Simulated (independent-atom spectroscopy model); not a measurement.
# Sr₂MgIrO₆: ion backscattering

Material: Sr₂MgIrO₆, density 6.392 g/cm³ (from a DFT-relaxed cell). Calculated for a thin film: kinematic factor at the mean atomic weight, Rutherford cross section in the laboratory frame with L'Ecuyer screening, area = atoms × cross section. Energy loss, isotope splitting and nuclear resonances are left out, resolution is ideal, and atoms about as light as the ion give no peak.

Input settings:

```yaml
task: "rbs"
elements: ["Sr", "Mg", "Ir", "O"]
counts: [2, 1, 1, 6]
density: 6.392   # g/cm^3
ion: "He"
ion_energy: 2.0   # MeV
scattering_angle: 150   # deg
```

Conditions: 2 MeV ⁴He ions, scattering angle 150°.

```csv
energy (keV),assignment,relative intensity,kinematic factor,cross section (b/sr)
770,O,5.9,0.3848,0.0850
1075,Mg,2.4,0.5376,0.204
1686,Sr,49.1,0.8431,2.13
1850,Ir,100.0,0.9252,8.68
```
